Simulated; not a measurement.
A generated cell, in the space group of a known form (sites not compared), of TiO2: I4₁/amd, origin choice 1 (No. 141), tI12, anatase type; a = b = 3.770 Å, c = 9.553 Å, α = β = γ = 90.00°; O 8e (0.000, 0.000, 0.292); Ti 4b (0.000, 0.000, 0.500). The numbers are results of PBEsol (plane waves to 420 eV, PAW, scalar-relativistic), not measurements. Element references, the lowest calculated here: Ti (P6₃/mmc), O (C2/m, ferromagnetic, forced by one molecule a cell; α-O2 is antiferromagnetic); gases are represented by their molecular solids.

Q: Predict the formation energy of this I4₁/amd form of TiO2 from the elements from PBEsol.

A: -3.13 eV/atom.

A lower structure of this composition may exist. A known form of TiO2 has the same space group; whether the sites agree was not checked.

Static energies, no anion corrections, no zero-point energy. Values are rounded to 0.01 eV/atom. Not shown to be the ambient phase of their composition (a lower form may be missing, and a cell relaxed within its start's symmetry can be a saddle point): TiO2 (I4₁/amd). The compounds carry no spin polarisation. No Hubbard U is applied.
